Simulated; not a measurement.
Consider the following.

WO3:
Space group P2₁/c (No. 14); a = 5.3162 Å, b = 5.2750 Å, c = 7.7394 Å, α = 90.00°, β = 90.71°, γ = 90.00°

```tsv
atom	site	symmetry	x	y	z
W	4e	1	0.7469	0.2311	0.2185
O	4e	1	0.4697	0.0266	0.2280
O	4e	1	0.2512	0.7082	0.0061
O	4e	1	0.0231	0.4750	0.2718
```

This is the PBEsol-relaxed structure.

Q: All from PBEsol in a plane-wave PAW code, unless another level is named. Give the Bader charges.

A: W +3.03, O -1.03 to -0.98 e.

Space group P2_1/c. The workflow started from a Materials Project entry (that database holds measured and hypothetical structures alike); the Crystallography Open Database files this formula in space group No. 14, but the cells were not matched. Whether it is the stable phase at ambient conditions was not checked. The PBEsol relaxation kept the symmetry of its start; whether a distortion lowers the energy is not shown. No spin polarisation was allowed. No Hubbard U is applied. Spin–orbit coupling is left out wherever it is not named.

Potentials: the later of the program's two PAW sets.
